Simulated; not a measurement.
TaS$_{2}$ (CdI2 type)

```
TaS2
1.0
    3.36644     0.00000     0.00000
   -1.68322     2.91543     0.00000
    0.00000     0.00000     5.95434
Ta S
1 2
Direct
  0.00000   0.00000   0.00000
  0.33333   0.66667   0.25511
  0.66667   0.33333   0.74489
```

Two-dimensional scan of atom 3 (S, nearest neighbour Ta at 2.467 Å; its periodic images, 3.4 Å or more away, move with it): u runs along (1.000, 0.000, 0.000), v along (0.000, 1.000, 0.000) (Cartesian). Cell and other atoms are fixed.

The numbers are results of r2SCAN+rVV10 (plane waves to 500 eV, PAW, scalar-relativistic), not measurements. k mesh 13×13×7 (Γ-centred), Fermi-Dirac smearing 0.05 eV. Compression counts positive. With partly filled bands, energies and forces of such displacements shift with the k mesh and the smearing. Spin-orbit coupling is left out, though Ta is heavy. TaS2 is run without spin polarisation. TaS2 was relaxed with its symmetry unable to fall. The last digit holds for this mesh only.

Changes of P (GPa) from the point u = 0.000 Å, v = 0.000 Å when one coordinate moves alone (two changes are said to add if the coupling is within 5 % of the smaller one, nearly so within 20 %):

```
point                      change
-------------------------  ------
u = 0.000 Å, v = -0.370 Å    2.83
u = 0.000 Å, v = -0.185 Å    0.84
u = -0.370 Å, v = 0.000 Å    3.82
u = -0.185 Å, v = 0.000 Å    0.96
u = 0.185 Å, v = 0.000 Å     0.96
u = 0.370 Å, v = 0.000 Å     3.82
u = 0.000 Å, v = 0.185 Å     1.09
u = 0.000 Å, v = 0.370 Å     4.79
```

Problem. Do the two effects add at u = 0.370 Å, v = 0.370 Å? Give the computed change.

Solution. The sum of the single changes is 3.82 + (4.79) = 8.61; the calculation gives 5.60, so the coupling contributes -3.01 (over 20 % of the smaller single change, not additive).

(For displaced atoms, the force is minus the slope of the energy, and its curvature is a force constant, which sets phonon frequencies.)
